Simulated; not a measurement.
According to the unnamed program at the PBE level (PAW), CaCd₂As₂ in the trigonal phase (P-3m1; As on 2d, Cd on 2d, Ca on 1a) relaxes to a = 4.448 Å, c = 7.224 Å. Against the elements it lies at -600 meV/atom, with no fitted shifts.

The Kohn–Sham gap is 0.21 eV (direct). The valence maximum lies at Γ and the conduction minimum at Γ. Electrons at the band edge weigh 0.020, 0.020, 0.095 mₑ (principal values).

The bulk modulus is 48.9 GPa.

The workflow started from an entry of the Crystallography Open Database (COD). Its standing as an ambient phase is unchecked. Symmetry was held in the PBE relaxation; its stability against distortions is not shown here. The references are the lowest solids computed at this level, not always the standard phases. Spin–orbit coupling is left out wherever it is not named.

Potentials: the later of the program's two PAW sets.
